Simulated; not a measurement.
MgO (rock salt) was relaxed and computed twice (plane waves, PAW), once with PBE and once with r²SCAN.

|  | run 1 | run 2 |
|---|---|---|
| cell | a = 4.2540 Å, b = 4.2540 Å, c = 4.2540 Å, α = 90.00°, β = 90.00°, γ = 90.00° | a = 4.204 Å, b = 4.204 Å, c = 4.204 Å, α = 90.00°, β = 90.00°, γ = 90.00° |
| gap (eV) | 4.46 | 5.69 |
| ΔH_f (eV/atom) | -2.67 | -2.95 |
| B₀ by P(V) fit (GPa) | 149 | 167 |
| electron conductivity mass (mₑ) | 0.34 | 0.36 |

Problem. Which run used which functional?

Solution. Run 1 is PBE, run 2 is r²SCAN.

All cells were relaxed under the symmetry of their starts (and spin orders); stability against distortions was not tested throughout.

Potentials: the later of the program's two PAW sets.

The program is a plane-wave DFT code.

Formation energies count from the lowest solids of the elements computed at the same level, not from gases.
